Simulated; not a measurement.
BeO (wurtzite), relaxed and computed with several functionals (plane waves, PAW). Much of their spread follows the volume that each gives.

```json
[
 {"functional": "r²SCAN", "V (Å³/atom)": "6.85", "B₀ by P(V) fit (GPa)": "225"},
 {"functional": "HSE06", "V (Å³/atom)": "6.81", "B₀ by P(V) fit (GPa)": "228"},
 {"functional": "PBE", "V (Å³/atom)": "7.01", "B₀ by P(V) fit (GPa)": "?"},
 {"functional": "LDA", "V (Å³/atom)": "6.66", "B₀ by P(V) fit (GPa)": "232"},
 {"functional": "PBEsol", "V (Å³/atom)": "6.87", "B₀ by P(V) fit (GPa)": "218"}
]
```

### Question
Fit a straight line to ln B₀ against ln V and predict the withheld value.

### Answer
Least squares on the 4 shown rows: ln B₀ = -1.58 × ln V + (8.447), with a scatter of 1 %. For PBE this gives 215. The run itself gave 209, outside the scatter. But PBE's volume lies above all four fitted ones, and a line through so few points is uncertain when extrapolated, so the miss doesn't show that PBE departs from the trend.

All cells were relaxed under the symmetry of their starts (and spin orders); stability against distortions was not tested throughout.

Potentials: the later of the program's two PAW sets.

The program is a plane-wave DFT code.
